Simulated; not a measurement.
B (α-B12, space group No. 166), plane-wave PAW PBEsol. The conduction-band minimum lies on the Γ–T line, 10 % of the way from Γ, with 2 equivalent valleys. Second derivatives d²E/dk² of the lowest band at one valley (eV·Å²), along Cartesian directions:

| direction | d²E/dk² |
|---|---|
| [100] | 7.110 |
| [010] | 7.110 |
| [001] | 1.507 |
| [110] | 7.110 |
| [101] | 4.314 |
| [011] | 4.314 |

Q: Find the principal effective masses, the density-of-states mass and the conductivity mass.

A: Off-diagonal terms follow from H_xy = H[110] − (H_xx + H_yy)/2, and m*/mₑ = 7.620 eV·Å² over each eigenvalue: 1.1, 1.1, 5.1. One valley's DOS mass (m₁m₂m₃)^(1/3) = 1.8, conductivity mass 3/(Σ 1/mᵢ) = 1.5 mₑ.

Q: What effective density of states Nc follows at 300 K for parabolic valleys?

A: Nc = 2.509e19 × 2 × (1.8)^(3/2) ≈ 1.2e20 cm⁻³.

Q: With the computed static dielectric constant 9.51 (mean of the diagonal), estimate a hydrogenic donor's binding energy and radius.

A: E = 13.606 eV × 1.5/9.51² ≈ 230 meV; a = 0.529 Å × ε/m* ≈ 3.4 Å. Semilocal masses tend to be too small where the gap is.

Space group R-3m (α-B12). Symmetry was held in the PBEsol relaxation.

Potentials: the earlier of the program's two PAW sets. The files were generated under PBE; for other functionals the program regenerates the frozen cores, and for LDA and PBEsol the local potential too.
